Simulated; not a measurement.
input.yaml:

```yaml
crystal:
  lattice:
    - [0.0, 2.6420187227, 2.6420187227]
    - [2.6420187227, 0.0, 2.6420187227]
    - [2.6420187227, 2.6420187227, 0.0]
  atoms:
    - { symbol: Pa, position: [0.0, 0.0, 0.0], spin: 1.14 }
    - { symbol: H, position: [0.5, 0.5, 0.5] }
    - { symbol: H, position: [0.25, 0.25, 0.25] }
    - { symbol: H, position: [0.75, 0.75, 0.75] }
basis:
  ecutwfc: 420
  ecutrho_ratio: 4
kpoints:
  mp_grid: { grid: [6, 6, 6] }
hamiltonian:
  xc: pbesol
scf:
  occupations: { method: gaussian, width: 0.05 }
output:
  forces: true
  stress: true
  eigenvalues: true
  populations: true
magnetization:
  spin_polarized: true
```

Launched as:
```sh
dft run input.yaml --threads 4 --pin off --max-ram 4096MiB --backend cpu --events-out ev --progress --plain --runs-dir out
```

The cell came from substitution into a structure type; whether the compound takes it is for experiment to say.

Q: About how long does the run take on 4 threads of Arm Neoverse V2, with other jobs on the host, and how much memory does it need?

A: About 1.2 s, with a peak of 0.35 GiB.

What the program printed, in part:

```
band count auto-derived: 18 (N_el = 16.0; filled up to band 8; 13 by the electrons, moments and atoms)
Pseudopotentials: kind: paw
Pseudopotential: Pa, paw, valence charge 13, recommended cutoff 420 eV (normal), Pa.paw
Pseudopotential: H, paw, valence charge 1, recommended cutoff 420 eV (normal), H.paw
Crystal: 4 atoms, lattice volume = 36.884 Å³
Basis set: ecut = 420 eV, 725 PW (Γ), exchange–correlation on 50×50×50 points (8 copies of the dense FFT grid, shifted against one another)
Bands: 18, of which v1, the nominal top of the filled ones, is band 8 counted from 1 (7 counted from 0)
Symmetry: 48 space group operations
Space group: Fm-3m (ITA 225), of the structure as read, at distance tolerance 3.3e-5 Å
Magnetic group: BNS 225.116 (UNI 1618), of the structure as read, at distance tolerance 3.3e-5 Å
k-points: 16 of 216
Initial density: superposition of atomic densities (chi_scale 0.1, normalization cell, long waves kept (reshape's long-wave potential 0.00 eV rms))
Starting moments: Σ|m| = 1.14 μB on 1 of 4 sites
Initial wavefunctions: pseudopotential atomic-orbital guess
Functional: x = pbesol(κ = 0.804, μ = 0.12346), c = pbesol(β = 0.046)
```

```
SCF iter   1: F=—  HF=-13515.639921 eV  |F-HF|=—  |Δ(HF+E_count)|=         —  Δρ=6.29e-2 (↑6.29e-2 ↓3.32e-2)  dr2=2.36e0  dr2_m=4.11e-1  M=0.627 μB ∫|m|=0.635 μB  β_m=0.30  ethr=3.10e-3  ⟨swp⟩=5.9  Hψ=2651  notcnv=0
Mixer restart at iter 1: flushing history
SCF iter   2: F=—  HF=-13515.201601 eV  |F-HF|=—  |Δ(HF+E_count)|=   4.38e-1  Δρ=4.38e-2 (↑4.38e-2 ↓2.30e-2)  dr2=1.21e0  dr2_m=1.93e-1  M=0.640 μB ∫|m|=0.649 μB  β_m=0.65  ethr=3.10e-3  ⟨swp⟩=2.0  Hψ=1058  notcnv=0  defer=74
SCF iter   3: F=—  HF=-13514.677525 eV  |F-HF|=—  |Δ(HF+E_count)|=   5.24e-1  Δρ=7.92e-3 (↑7.92e-3 ↓3.61e-3)  dr2=1.86e-2  dr2_m=7.92e-3  M=0.819 μB ∫|m|=0.832 μB  β_m=0.81  ethr=3.10e-3  ⟨swp⟩=2.8  Hψ=1109  notcnv=0  defer=74
SCF iter   4: F=—  HF=-13514.737498 eV  |F-HF|=—  |Δ(HF+E_count)|=   6.00e-2  Δρ=6.21e-3 (↑6.21e-3 ↓3.45e-3)  dr2=5.90e-3  dr2_m=7.24e-3  M=1.018 μB ∫|m|=1.033 μB  β_m=0.90  ethr=1.17e-4  ⟨swp⟩=2.0  Hψ=1318  notcnv=0  defer=86
SCF iter   5: F=—  HF=-13514.796954 eV  |F-HF|=—  |Δ(HF+E_count)|=         —  Δρ=8.51e-3 (↑8.51e-3 ↓4.86e-3)  dr2=1.11e-2  dr2_m=1.45e-2  M=1.419 μB ∫|m|=1.443 μB  β_m=0.90  ethr=3.69e-5  ⟨swp⟩=2.0  Hψ=1066  notcnv=0  defer=86
Mixer restart at iter 5: flushing history
SCF iter   6: F=—  HF=-13514.818508 eV  |F-HF|=—  |Δ(HF+E_count)|=   2.16e-2  Δρ=3.29e-3 (↑2.11e-3 ↓3.29e-3)  dr2=3.44e-3  dr2_m=1.95e-3  M=1.511 μB ∫|m|=1.542 μB  β_m=0.94  ethr=3.69e-5  ⟨swp⟩=2.0  Hψ=1066  notcnv=0  defer=86
SCF iter   7: F=—  HF=-13514.821239 eV  |F-HF|=—  |Δ(HF+E_count)|=   2.73e-3  Δρ=3.60e-3 (↑3.60e-3 ↓1.18e-3)  dr2=8.06e-3  dr2_m=1.20e-3  M=1.579 μB ∫|m|=1.617 μB  β_m=0.82  ethr=2.15e-5  ⟨swp⟩=2.1  Hψ=1156  notcnv=0  defer=84
SCF iter   8: F=—  HF=-13514.826778 eV  |F-HF|=—  |Δ(HF+E_count)|=   5.54e-3  Δρ=6.36e-4 (↑6.36e-4 ↓3.78e-4)  dr2=3.14e-4  dr2_m=3.36e-5  M=1.626 μB ∫|m|=1.670 μB  β_m=0.91  ethr=2.15e-5  ⟨swp⟩=2.0  Hψ=1075  notcnv=0  defer=84
...
SCF iter  11: F=—  HF=-13514.828875 eV  |F-HF|=—  |Δ(HF+E_count)|=   2.11e-9  Δρ=2.51e-5 (↑2.24e-5 ↓2.51e-5)  dr2=2.16e-7  dr2_m=1.30e-7  M=1.689 μB ∫|m|=1.737 μB  β_m=0.95  ethr=2.42e-8  ⟨swp⟩=2.2  Hψ=824  notcnv=0  defer=83
SCF iter  12: F=—  HF=-13514.828875 eV  |F-HF|=—  |Δ(HF+E_count)|=   2.45e-7  Δρ=2.59e-5 (↑2.59e-5 ↓2.29e-5)  dr2=1.50e-8  dr2_m=2.00e-7  M=1.689 μB ∫|m|=1.737 μB  β_m=0.87  ethr=1.35e-9  ⟨swp⟩=2.0  Hψ=821  notcnv=0  defer=83
SCF iter  13: F=-13514.828875 eV  HF=-13514.828875 eV  |F-HF|=1.27e-8  |Δ(HF+E_count)|=   3.15e-8  Δρ=1.25e-5 (↑1.25e-5 ↓9.82e-6)  dr2=8.65e-9  dr2_m=4.17e-8  M=1.688 μB ∫|m|=1.736 μB  β_m=0.93  ethr=9.37e-11  ⟨swp⟩=6.9  Hψ=2400  notcnv=0
SCF iter  14: F=-13514.828875 eV  HF=-13514.828875 eV  |F-HF|=3.20e-9  |Δ(HF+E_count)|=   4.02e-8  Δρ=2.74e-6 (↑1.30e-6 ↓2.74e-6)  dr2=5.04e-9  dr2_m=5.02e-10  M=1.688 μB ∫|m|=1.736 μB  ethr=5.41e-11  ⟨swp⟩=1.8  Hψ=1627  notcnv=0
```

```
SCF 1 converged in 14 iterations: F = -13514.828875 eV  dr2 = 5.04e-9
SCF converged after 14 iterations
Magnetization: 1.6879 μB (8.8439 up, 7.1561 down)
Absolute magnetization: 1.7360 μB (∫|ρ↑−ρ↓|, with the PAW one-centre terms)
Per-site moments (μB) at R_I (Å): [(0.84231, 0.94382), (0.03169, 0.94382), (0.07375, 0.94382), (0.07375, 0.94382)]
Free energy (F): -13514.828875 eV
E sigma→0 (E₀):  -13514.824608 eV
Entropy (-TS):   -0.008534 eV (-2.133 meV/atom)
Fermi energy:    14.774073 eV
--- Per-component energies (eV) ---
  E_band       = 7.579401
  E_kinetic    = 288.682623
  E_local      = -403.443167  (includes V_loc(G=0)·N_el)
  E_nonlocal   = 201.173761
  E_hartree    = 121.257574
  E_xc         = -259.768715
  E_vxc        = -212.384686  (∫ρ·V_xc dr)
  E_paw        = -12285.600722  (= ΣΔE_a)
  E_vpaw       = -108.959380  (= ΣTr[D̂ρ^β])
  E_aug_tail   = -0.003400  (compensation charges beyond the density's cutoff)
  E_ewald      = -1177.276057
  E_core_change = 0.157762  (= ΣΔE_core)
  E_smearing   = -0.008534  (= −TS)
--- Forces (eV/Å), atoms counted from 1 ---
  atom   1  Pa     0.00000000     0.00000000     0.00000000
  atom   2  H      0.00000000     0.00000000     0.00000000
  atom   3  H      0.00000000     0.00000000     0.00000000
  atom   4  H      0.00000000     0.00000000     0.00000000
--- Stress (GPa, compression-positive) ---
       -3.388225       0.000000       0.000000
        0.000000      -3.388225       0.000000
        0.000000       0.000000      -3.388225
  P = ⅓ Tr σ = -3.3882 GPa (-33.882 kbar)
--- Löwdin populations: 4 sites ---
  site symbol       q [e]    m [muB]
     0     Pa     13.0438     1.7313
     1      H      0.9600    -0.0251
     2      H      0.9801    -0.0147
     3      H      0.9801    -0.0147
```

In short (PBEsol): pressure -3.4 GPa, gap on the mesh zero (metallic), site spin moments Pa 0.84; H 0.07 μB.

Absolute energies hang on the potentials; compare differences alone.

These numbers lack spin–orbit coupling. Site moments are of spin, integrated over atomic spheres. Only parallel moments were tried, so the real magnetic order may be another. The k-mesh is coarse, so small energy differences aren't converged.
